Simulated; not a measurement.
Au (fcc (Cu type)), relaxed and computed with several functionals (plane waves, PAW). Much of their spread follows the volume that each gives.

```csv
functional,V (Å³/atom),K_Hill (GPa)
PBEsol,17.00,176
r²SCAN+D4,17.34,161
LDA,16.56,195
PBE+D3(BJ),17.25,?
r²SCAN,17.53,154
PBE,17.96,140
```

### Question
Fit a straight line to ln K against ln V and predict the withheld value.

### Answer
Least squares on the 5 shown rows: ln K = -4.12 × ln V + (16.839), with a scatter well below 1 %. For PBE+D3(BJ) this gives 165. The run itself gave 163, slightly below the line and by more than the scatter of the other rows.

All cells were relaxed under the symmetry of their starts (and spin orders); stability against distortions was not tested throughout. Scalar-relativistic: spin–orbit coupling is off unless named, which matters more the heavier the elements.

Potentials: the later of the program's two PAW sets.

The program is a plane-wave DFT code.
